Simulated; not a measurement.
ZrO2:
```yaml
crystal:
  lattice:
    - [5.25661, 0.00000, 0.00000]
    - [0.00000, 5.05004, 0.00000]
    - [0.00000, 0.00000, 5.07030]
  atoms:
    - { symbol: Zr, position: [0.03135, 0.26722, 0.24732] }
    - { symbol: Zr, position: [0.96865, 0.73278, 0.74732] }
    - { symbol: Zr, position: [0.53135, 0.73278, 0.24732] }
    - { symbol: Zr, position: [0.46865, 0.26722, 0.74732] }
    - { symbol: O, position: [0.36716, 0.07004, 0.10867] }
    - { symbol: O, position: [0.63284, 0.92996, 0.60867] }
    - { symbol: O, position: [0.86716, 0.92996, 0.10867] }
    - { symbol: O, position: [0.13284, 0.07004, 0.60867] }
    - { symbol: O, position: [0.23205, 0.53819, 0.00001] }
    - { symbol: O, position: [0.76795, 0.46181, 0.50001] }
    - { symbol: O, position: [0.73205, 0.46181, 0.00001] }
    - { symbol: O, position: [0.26795, 0.53819, 0.50001] }
```

Cartesian axes are those of the cell as given.

Give the high-frequency dielectric tensor and the Born effective charge tensors of the independent atoms from DFPT, PBEsol in a plane-wave PAW code.


ε∞:
```
5.42  0.00  0.00
0.00  5.73  0.00
0.00  0.00  5.43
```
Z* of atom 1 (Zr), rows: field, columns: displacement, in e:
```
 5.31   0.03   0.03
-0.38   5.71   0.17
-0.06   0.28   5.18
```
Z* of atom 5 (O), rows: field, columns: displacement, in e:
```
-2.57   1.07   0.32
 0.83  -3.08   0.77
 0.33   0.76  -2.58
```
Z* of atom 9 (O), rows: field, columns: displacement, in e:
```
-2.74   0.13  -0.26
 0.09  -2.63   0.28
-0.30   0.19  -2.59
```

Space group Pca2_1. Symmetry was held in the PBEsol relaxation. No spin polarisation was allowed. Scalar-relativistic: spin–orbit coupling is off unless named, which matters more the heavier the elements.

Potentials: the later of the program's two PAW sets.
